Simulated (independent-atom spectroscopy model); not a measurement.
## X-ray reflectivity of CeO₂ / Al₂O₃

Calculated: specular X-ray reflectivity by Parratt recursion with Névot-Croce roughness and Henke factors; no beam divergence or background; θ is the grazing angle of incidence, not 2θ. Photon energy 17479.3 eV; layers from the top.

| layer | density (g/cm³) | thickness (nm) | roughness of its top (nm) |
| --- | --- | --- | --- |
| CeO₂ | 6.47 | 1.97 | 0.66 |
| Al₂O₃ | 3.95 | substrate | 0.59 |

```csv
θ (°),log₁₀ R
0.1,-0.02
0.15,-0.86
0.2,-1.57
0.25,-1.98
0.3,-2.30
0.35,-2.58
0.4,-2.84
0.45,-3.09
0.5,-3.34
0.55,-3.60
0.6,-3.86
0.65,-4.14
0.7,-4.43
0.75,-4.74
0.8,-5.08
0.85,-5.43
0.9,-5.82
0.95,-6.23
1,-6.66
1.05,-7.04
1.1,-7.29
1.15,-7.43
1.2,-7.53
1.25,-7.64
1.3,-7.79
1.35,-7.96
1.4,-8.17
1.45,-8.41
1.5,-8.68
1.55,-8.97
```

The reflectivity stays below one half from 0.15° on. Away from its ends the grid shows no minima deeper than 0.02 in log₁₀ R, and log₁₀ R is -9.0 at 1.55°.
